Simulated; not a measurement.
Input file for the unnamed code:

Unnamed-code input:
```yaml
crystal:
  lattice:
    - [2.8324559866, 0.0, 0.0]
    - [0.0, 2.8324559866, 0.0]
    - [0.0, 0.0, 2.8324559866]
  atoms:
    - { symbol: Cr, position: [0.0, 0.0, 0.0] }
    - { symbol: Cr, position: [0.5, 0.5, 0.5] }
kpoints:
  mp_grid: { grid: [14, 14, 14] }
  band_path:
    path:
      - [[0.0, 0.0, 0.0], [0.0, 0.5, 0.0], [0.5, 0.5, 0.0], [0.0, 0.0, 0.0], [0.5, 0.5, 0.5], [0.0, 0.5, 0.0]]  # Γ-X-M-Γ-R-X
      - [[0.5, 0.5, 0.5], [0.5, 0.5, 0.0]]  # R-M
    npoints: 18
basis: { xc_grid: 2 }
hamiltonian:
  xc: pbe
  dispersion: d3bj
  pseudopotentials: { paw: { folder: ./paw }, kind: paw }
magnetization: { spin_polarized: true }
scf:
  n_extra_bands: 9
  convergence: { dr2_threshold: 0.0000000001 }
  occupations: { method: gaussian, width: 0.1 }
checkpoint: { write: metal.run }
output:
  forces: true
  stress: true
  eigenvalues: true
  cutoff_correction: 700 eV
  dos:
    e_range: [-15.0, 12.0]
    de: 0.05
    nscf_kmesh: { grid: [22, 22, 22] }
    projected: { site_lists: { cell: [Cr] } }
```

Output (shortened):

```
Pseudopotentials: kind: paw
Pseudopotential: Cr, paw, valence charge 14
Functional definition: PBE
Crystal: 2 atoms, lattice volume = 22.724 Å³
Basis set: ecut = 420 eV, 461 PW (Γ), exchange–correlation on 40×40×40 points (8 copies of the dense FFT grid, shifted against one another)
Bands: 23, of which v1, the nominal top of the filled ones, is band 14 counted from 1 (13 counted from 0)
Symmetry: 48 space group operations
Space group: Pm-3m (ITA 221), of the structure as read, at distance tolerance 2.8e-5 Å
k-points: 120 of 2744
Initial density: superposition of atomic densities (chi_scale 0.1, normalization cell)
Starting magnetic order: antiferromagnet; a translation exchanges its spin sublattices: spin-degenerate at every k-point
Initial wavefunctions: pseudopotential atomic-orbital guess
Eigensolver: davidson
Functional: x = pbe(κ = 0.804, μ = 0.2195149727645171), c = pbe(β = 0.06672455060314922)
spin-down is spin-up translated by (0.5, 0.5, 0.5) …
SCF iter   1: F=—  HF=-6761.206439 eV  |F-HF|=—  |Δ(HF+E_count)|=         —  Δρ=1.36e-1 (↑1.36e-1 ↓1.36e-1)  dr2=1.09e1  dr2_m=7.13e-1  M=0.000 μB ∫|m|=0.264 μB  β_m=0.30  ethr=3.10e-3  ⟨swp⟩=4.6  Hψ=9869  notcnv=0  defer=4
Mixer restart at iter 1: flushing history
all-band conjugate gradients solve this SCF's bands
preconditioner: auto → none
SCF iter   2: F=—  HF=-6757.861158 eV  |F-HF|=—  |Δ(HF+E_count)|=    3.35e0  Δρ=7.72e-2 (↑7.72e-2 ↓7.72e-2)  dr2=3.61e0  dr2_m=2.63e-1  M=0.000 μB ∫|m|=0.367 μB  β_m=0.48  ethr=3.10e-3  ⟨swp⟩=2.3  Hψ=5852  notcnv=0  defer=350
SCF iter   3: F=—  HF=-6756.450121 eV  |F-HF|=—  |Δ(HF+E_count)|=    1.41e0  Δρ=1.46e-2 (↑1.46e-2 ↓1.46e-2)  dr2=4.33e-2  dr2_m=1.03e-2  M=0.000 μB ∫|m|=0.711 μB  β_m=0.63  ethr=3.10e-3  ⟨swp⟩=2.2  Hψ=4994  notcnv=0  defer=357
SCF iter   4: F=—  HF=-6756.483321 eV  |F-HF|=—  |Δ(HF+E_count)|=   3.32e-2  Δρ=1.01e-2 (↑1.01e-2 ↓1.01e-2)  dr2=6.17e-3  dr2_m=1.85e-2  M=0.000 μB ∫|m|=0.923 μB  β_m=0.82  ethr=1.54e-4  ⟨swp⟩=2.1  Hψ=5739  notcnv=0  defer=384
SCF iter   5: F=—  HF=-6756.497839 eV  |F-HF|=—  |Δ(HF+E_count)|=         —  Δρ=1.12e-2 (↑1.12e-2 ↓1.12e-2)  dr2=3.50e-3  dr2_m=2.52e-2  M=0.000 μB ∫|m|=1.197 μB  β_m=0.82  ethr=2.20e-5  ⟨swp⟩=2.0  Hψ=4184  notcnv=0  defer=384
Mixer restart at iter 5: flushing history
SCF iter   6: F=—  HF=-6756.497016 eV  |F-HF|=—  |Δ(HF+E_count)|=   8.23e-4  Δρ=6.19e-3 (↑6.19e-3 ↓6.19e-3)  dr2=6.25e-3  dr2_m=5.88e-3  M=0.000 μB ∫|m|=1.268 μB  β_m=0.91  ethr=1.25e-5  ⟨swp⟩=2.0  Hψ=5152  notcnv=0  defer=384
SCF iter   7: F=—  HF=-6756.504761 eV  |F-HF|=—  |Δ(HF+E_count)|=   7.74e-3  Δρ=1.17e-2 (↑1.17e-2 ↓1.17e-2)  dr2=1.63e-2  dr2_m=2.31e-2  M=0.000 μB ∫|m|=1.467 μB  β_m=0.15  ethr=1.25e-5  ⟨swp⟩=2.0  Hψ=5170  notcnv=0  defer=382  recentre
SCF iter   8: F=—  HF=-6756.496158 eV  |F-HF|=—  |Δ(HF+E_count)|=   8.60e-3  Δρ=5.20e-3 (↑5.20e-3 ↓5.20e-3)  dr2=1.63e-3  dr2_m=5.07e-3  M=0.000 μB ∫|m|=1.395 μB  β_m=0.32  ethr=1.25e-5  ⟨swp⟩=2.0  Hψ=5492  notcnv=0  defer=388
SCF iter  17: F=-6756.495949 eV  HF=-6756.495949 eV  |F-HF|=1.82e-12  |Δ(HF+E_count)|=  1.82e-12  Δρ=1.48e-8 (↑1.48e-8 ↓1.48e-8)  dr2=9.44e-15  dr2_m=3.98e-14  M=0.000 μB ∫|m|=1.670 μB  ethr=1.00e-12  ⟨swp⟩=6.0  Hψ=10657  notcnv=0
SCF 1 converged in 17 iterations: F = -6756.495949 eV  dr2 = 9.44e-15
NSCF: frozen V_eff on 110 k-points
spin-down is spin-up translated by (0.5, 0.5, 0.5) …
NSCF: frozen V_eff on 364 k-points
spin-down is spin-up translated by (0.5, 0.5, 0.5) …
SCF converged after 17 iterations
Magnetization: 0.0000 μB (14.0000 up, 14.0000 down)
Absolute magnetization: 1.6699 μB (∫|ρ↑−ρ↓|, with the PAW one-centre terms)
Spin contamination: 0.2986 ħ² per cell (⟨S²⟩ above its minimum at these occupations)
Per-site moments (μB) at R_I (Å): [(-0.7785880548645333, 1.0118537712924778), (0.7785880548645333, 1.0118537712924778)]
Free energy (F): -6756.495949 eV
Harris-Foulkes:  -6756.495949 eV  (|F-HF|=1.82e-12)
Internal energy: -6756.492245 eV  (E = F + TS)
E sigma→0 (E₀):  -6756.494097 eV
Entropy (-TS):   -0.003705 eV (-1.852 meV/atom)
Estimated correction to a cutoff of 700 eV: -0.008854 eV
Fermi energy:    19.774784 eV
--- Per-component energies (eV) ---
  E_band       = -277.851369
  E_kinetic    = 608.061940
  E_local      = -2168.305611  (includes V_loc(G=0)·N_el)
  E_nonlocal   = 84.135217
  E_hartree    = 1017.575247
  E_xc         = -233.453704
  E_vxc        = -297.277107  (∫ρ·V_xc dr)
  E_paw        = -2437.275923  (= ΣΔE_a)
  E_vpaw       = -539.618420  (= ΣTr[D̂ρ^β])
  E_aug_tail   = 0.002117  (compensation charges beyond the density's cutoff)
  E_ewald      = -3626.223906
  E_disp       = -1.007620  (pairwise vdW)
  E_smearing   = -0.003705  (= −TS)
  E_closure    =  0.000000  (closes the sum)
  Σ components = -6756.495949   (vs F -6756.495949, Δ=0.00e0)
  [band-id]    e_kinetic+e_local+e_nonlocal+2·e_hartree+e_vxc+e_vpaw+e_augmentation_tail = -277.851372   (vs E_band -277.851369, Δ=-3.13e-6)
--- Forces (eV/Å), atoms counted from 1 ---
  atom   1  Cr     0.00000000     0.00000000     0.00000000
  atom   2  Cr     0.00000000     0.00000000     0.00000000
  max |Σ_I F_I| component: 0.0 eV/Å
--- Stress (GPa, compression-positive) ---
       -0.019328       0.000000       0.000000
        0.000000      -0.019328       0.000000
        0.000000       0.000000      -0.019328
  P = ⅓ Tr σ = -0.0193 GPa (-0.193 kbar)
  The stress holds the Pulay correction. Without it, at fixed plane waves, as pw.x and ABINIT print it: P = -0.1328 GPa
  The stress includes an estimate of the error left by incomplete SCF convergence (largest component 0.0000 GPa).
--- Band table (eV; the first three rows and the last of 240) ---
  k-point 0 ↑: bands = ["-52.2963", "-51.3743", "-23.6339", "-23.6339", "-23.6339", "-22.5692", "-22.5692", "-22.5692", "11.8695", "15.4000", "15.4000", "18.8827", "18.8827", "18.8827", "21.0601", "21.0601", "22.4580", "22.4580", "22.4580", "30.5493", "30.5493", "30.5493", "37.2618"]
  k-point 1 ↑: bands = ["-52.2936", "-51.3753", "-23.6376", "-23.6282", "-23.6282", "-22.5839", "-22.5739", "-22.5739", "11.9836", "15.4593", "15.4668", "18.8757", "18.8757", "18.9205", "20.9778", "21.0915", "22.3051", "22.3051", "22.4110", "29.9982", "30.8152", "30.8152", "37.2673"]
  k-point 2 ↑: bands = ["-52.2860", "-51.3784", "-23.6478", "-23.6120", "-23.6120", "-22.6251", "-22.5873", "-22.5873", "12.3187", "15.6354", "15.6524", "18.8601", "18.8601", "19.0321", "20.7367", "21.1820", "21.9065", "21.9065", "22.2734", "28.7063", "31.5511", "31.5511", "37.2854"]
  k-point 119 ↓: bands = ["-52.2045", "-51.3613", "-23.6636", "-23.6636", "-23.6636", "-22.8391", "-22.8391", "-22.8391", "17.2033", "17.2033", "17.2033", "17.7297", "17.7297", "17.7297", "21.1386", "21.1386", "21.8010", "21.8010", "30.1676", "30.1676", "30.1676", "30.3502", "30.3502"]
  band table: 23 of 23 bands, residual norms ≤ 1.0e-3 eV
```

Cost: around 19 core-seconds (rough) on shared cores.

Space group Im-3m (bcc (W type)). The cell was relaxed with PBE+D3(BJ) under the symmetry of its start, as lowered by the spin order. The run started spin-polarised, from site moments left out of the input above, and ended antiferromagnetic. This state was chosen from 4 collinear starts compared on coarse meshes (ties went to the first, and starts can fall back to one state), not a proven ground state. Textbook magnetic order: a spin-density-wave antiferromagnet. The pairwise dispersion correction was not fitted to metals. Point labels and valley counts follow the cell and symmetry of the run, lower than the named group.

Potentials: the earlier of the program's two PAW sets.

The unnamed code is a plane-wave DFT program.
